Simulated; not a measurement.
According to the unnamed program at the PBE level (PAW), YPd3 in the Cu3Au type structure (Pm-3m) relaxes to a = 4.128 Å. Pd has 12 nearest neighbours from 2.92 Å (cuboctahedral). Its formation energy from the elements is -83 kJ/mol-atom, with no fitted shifts.

Electronic character: metallic (no gap).

An equation-of-state fit gives a bulk modulus of 125 GPa.

The workflow started from an entry of the Crystallography Open Database (COD). Its standing as an ambient phase is unchecked. The cell was relaxed with PBE under the symmetry of its start; its stability against distortions is not shown here. The run is not spin-polarised. The references are the lowest solids computed at this level, not always the standard phases. Scalar-relativistic: spin–orbit coupling is off unless named, which matters more the heavier the elements.

Potentials: the later of the program's two PAW sets.
